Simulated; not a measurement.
Task: CsGeI3 in space group R3m (No. 160; Cs on 3a, Ge on 3a, I on 9b) is relaxed with DFT-PBE with PAW potentials. What lattice parameters of the conventional cell result?

Result: a = 8.505 Å, c = 10.860 Å.

Task: Give the free coordinates with the occupied sites.

Result: In one choice of origin and axes:

| atom | site | symmetry | x | y | z |
|---|---|---|---|---|---|
| Cs | 3a | 3m | 0.0000 | 0.0000 | 0.5972 |
| Ge | 3a | 3m | 0.0000 | 0.0000 | 0.1267 |
| I | 9b | .m | 0.3287 | 0.1643 | 0.2547 |

Task: Is it a metal or does it have a gap at this level?

Result: A gap of 1.04 eV, direct.

The first step of the workflow began from a Materials Project structure, measured or hypothetical; the Crystallography Open Database files this formula in space group No. 160, but the cells were not matched. Whether it is the stable phase at ambient conditions was not checked. The PBE relaxation kept the symmetry of its start; its stability against distortions is not shown here. Scalar-relativistic: spin–orbit coupling is off unless named, which matters more the heavier the elements.

Potentials: the later of the program's two PAW sets.
